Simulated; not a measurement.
A starting guess for NaH:

```
CELL_PARAMETERS angstrom
      0.00000     2.44000     2.44000
      2.44000     0.00000     2.44000
      2.44000     2.44000     0.00000
ATOMIC_POSITIONS crystal
  Na 0.00000 0.00000 0.00000
  H  0.50000 0.50000 0.50000
```

Task: What pressure does DFT-PBEsol with PAW potentials find here?

Result: -1.2 GPa.

Task: Cell and atoms are relaxed under the start's symmetry. What changes?

Result: The volume shrinks by 5.3 % and the energy changes by -3 meV/atom; space group Fm-3m. Structure at the end of this first relaxation, on an 8×8×8 k-mesh:
```
CELL_PARAMETERS angstrom
      0.00000     2.39569     2.39569
      2.39569     0.00000     2.39569
      2.39569     2.39569     0.00000
ATOMIC_POSITIONS crystal
  Na 0.00000 0.00000 0.00000
  H  0.50000 0.50000 0.50000
```

The PBEsol relaxation kept the symmetry of its start.

Potentials: the later of the program's two PAW sets.
